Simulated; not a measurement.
HfO2:
```cif
data_Hf2O4
_chemical_formula_sum 'Hf2 O4'
_space_group_name_H-M_alt 'P42/nmc :1'
_space_group_IT_number 137
_space_group_name_Hall 'P 4n 2n -1n'
_cell_length_a 3.56708
_cell_length_b 3.56708
_cell_length_c 5.16594
_cell_angle_alpha 90.000
_cell_angle_beta 90.000
_cell_angle_gamma 90.000
loop_
_space_group_symop_operation_xyz
  'x, y, z'
  '-y+1/2, x+1/2, z+1/2'
  '-x, -y, z'
  'y+1/2, -x+1/2, z+1/2'
  'x+1/2, -y+1/2, -z+1/2'
  '-y, -x, -z'
  '-x+1/2, y+1/2, -z+1/2'
  'y, x, -z'
  '-x+1/2, -y+1/2, -z+1/2'
  'y, -x, -z'
  'x+1/2, y+1/2, -z+1/2'
  '-y, x, -z'
  '-x, y, z'
  'y+1/2, x+1/2, z+1/2'
  'x, -y, z'
  '-y+1/2, -x+1/2, z+1/2'
loop_
_atom_site_label
_atom_site_type_symbol
_atom_site_symmetry_multiplicity
_atom_site_Wyckoff_symbol
_atom_site_fract_x
_atom_site_fract_y
_atom_site_fract_z
_atom_site_occupancy
Hf1 Hf 2 a 0.00000 0.00000 0.00000 1
O1 O 4 d 0.00000 0.50000 0.20010 1
```

Relaxed at zero pressure with the unnamed program at the PBEsol level (PAW).

Question: The volume is raised by 6 % and shape and atoms relax at that volume. What pressure results, and how do the axes share the change?

Answer: -9.5 GPa; a 1.4 %, b 1.4 %, c 3.1 %; the energy rises by 21 meV/atom.

Question: The gap sampled on the k-mesh is 4.57 eV before. And after?

Answer: 4.60 eV.

Question: Give the new structure.

Answer: 
Space group P4₂/nmc, origin choice 1 (No. 137); a = 3.6167 Å, b = 3.6167 Å, c = 5.3267 Å, α = 90.00°, β = 90.00°, γ = 90.00°

```tsv
atom	site	symmetry	x	y	z
Hf	2a	-4m2	0.0000	0.0000	0.0000
O	4d	2mm.	0.0000	0.5000	0.1871
```

The phase is kept; no other phase was compared at this pressure.

Space group P4_2/nmc. This is a known high-temperature phase of the composition, computed here at zero pressure and temperature. The cell was relaxed with PBEsol under the symmetry of its start; whether a distortion lowers the energy is not shown. The run is not spin-polarised. Spin–orbit coupling is left out wherever it is not named.

Potentials: the later of the program's two PAW sets.
